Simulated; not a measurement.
## ZrPbO3, first-principles data

ZrPbO₃:
```cif
data_O18Pb6Zr6
_chemical_formula_sum 'Pb6 Zr6 O18'
_space_group_name_H-M_alt 'R3c :H'
_space_group_IT_number 161
_space_group_name_Hall 'R 3 -2"c'
_cell_length_a 5.91174
_cell_length_b 5.91174
_cell_length_c 14.69925
_cell_angle_alpha 90.000
_cell_angle_beta 90.000
_cell_angle_gamma 120.000
loop_
_atom_site_label
_atom_site_type_symbol
_atom_site_symmetry_multiplicity
_atom_site_Wyckoff_symbol
_atom_site_fract_x
_atom_site_fract_y
_atom_site_fract_z
_atom_site_occupancy
Pb1 Pb 6 a 0.00000 0.00000 0.28777 1
Zr1 Zr 6 a 0.00000 0.00000 0.01495 1
O1 O 18 b 0.13212 0.34719 0.08252 1
```
(The calculation used a cell of 10 atoms; values per cell refer to that cell.)

Space group R3c (No. 161); conventional cell a = b = 5.9117 Å, c = 14.6992 Å, α = β = 90.00°, γ = 120.00°.

Method: plane-wave PAW PBE. Structure relaxed to zero pressure with the same functional. Other levels are named where they apply.

Cell and energy:

```yaml
volume_per_atom: 14.83 Å³
density: 7.76 g/cm³
Formation energy from the elements (no fitted shifts): -2.45 eV/atom
```

Electronic structure:

```yaml
band_gap: 3.07 eV (direct)
valence_band_maximum: at F
conduction_band_minimum: at F (3 equivalent valleys)
electron_effective_mass: 0.28, 0.48, 0.53 mₑ (principal values)
hole_effective_mass: 0.51, 1.9, 4.2 mₑ (principal values)
Gap with spin–orbit coupling: 2.78 eV
```

The start of the workflow was typed in or built on a structure type; neither database checked (COD, Materials Project) lists it. COD files the formula under space group No. 38, 55. Its standing as an ambient phase is unchecked. The PBE relaxation kept the symmetry of its start; its stability against distortions is not shown here. The run is not spin-polarised. The references are the lowest solids computed at this level, not always the standard phases (solids in place of the gases). Scalar-relativistic: spin–orbit coupling is off unless named, which matters more the heavier the elements.

Potentials: the earlier of the program's two PAW sets.
